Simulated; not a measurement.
Problem. Each is relaxed and computed with plane-wave PAW PBEsol. Which is the only metal?
A) SiBCN, P3m1 (B on 1b, Si on 1c, C on 1b, N on 1c)
B) PtC, P-6m2 (Pt on 1a, C on 1d)
C) SnC, zinc blende
D) SiGeC2, P-4m2 (Si on 1a, C on 2g, Ge on 1c)

Solution. B, PtC, P-6m2 (Pt on 1a, C on 1d). PtC: metal; SiBCN: gap 2.40 eV (indirect); SiGeC2: gap 1.38 eV (indirect); SnC: gap 0.77 eV (direct). Typed or built starts, not in the databases checked: PtC, P-6m2 (Pt on 1a, C on 1d); SiBCN, P3m1 (B on 1b, Si on 1c, C on 1b, N on 1c); SiGeC2, P-4m2 (Si on 1a, C on 2g, Ge on 1c); SnC, zinc blende. Unstable at this level: PtC, P-6m2 (Pt on 1a, C on 1d). All cells were relaxed under the symmetry of their starts (and spin orders); stability against distortions was not tested throughout. Rows with no word on spin ran without spin polarisation. Scalar-relativistic: spin–orbit coupling is off unless named, which matters more the heavier the elements.

Potentials: the earlier of the program's two PAW sets. The files were generated under PBE; for other functionals the program regenerates the frozen cores, and for LDA and PBEsol the local potential too.
